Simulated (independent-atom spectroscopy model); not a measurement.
**X-ray reflectivity of SiC / CuO / Al₂O₃**

Model calculation of the specular X-ray reflectivity by Parratt recursion with Névot-Croce roughness and Henke factors; no beam divergence or background; θ is the grazing angle of incidence, not 2θ. Photon energy 8047.8 eV; layers from the top.

| layer | density (g/cm³) | thickness (nm) | roughness of its top (nm) |
| --- | --- | --- | --- |
| SiC | 2.8 | 2.87 | 0.48 |
| CuO | 6.07 | 5.52 | 0.17 |
| Al₂O₃ | 3.95 | substrate | 0.37 |

(θ (°), log₁₀ R): (0.100, -0.01), (0.150, -0.01), (0.200, -0.01), (0.250, -0.02), (0.300, -0.28), (0.350, -0.67), (0.400, -1.01), (0.450, -1.35), (0.500, -1.73), (0.550, -2.17), (0.600, -2.70), (0.650, -3.40), (0.700, -4.35), (0.750, -4.20), (0.800, -3.97), (0.850, -4.02), (0.900, -4.31), (0.950, -4.94), (1.000, -4.93), (1.050, -4.28), (1.100, -3.92), (1.150, -3.73), (1.200, -3.62), (1.250, -3.58), (1.300, -3.60), (1.350, -3.66), (1.400, -3.77), (1.450, -3.91), (1.500, -4.09), (1.550, -4.27), (1.600, -4.43), (1.650, -4.51), (1.700, -4.52), (1.750, -4.50), (1.800, -4.49), (1.850, -4.51), (1.900, -4.56), (1.950, -4.65), (2.000, -4.77), (2.050, -4.93), (2.100, -5.11), (2.150, -5.31), (2.200, -5.52), (2.250, -5.72), (2.300, -5.91), (2.350, -6.08), (2.400, -6.18), (2.450, -6.17), (2.500, -6.04), (2.550, -5.88)

The reflectivity stays below one half from 0.35° on. Away from its ends the grid shows 4 minima deeper than 0.02 in log₁₀ R, and log₁₀ R is -5.9 at 2.55°.
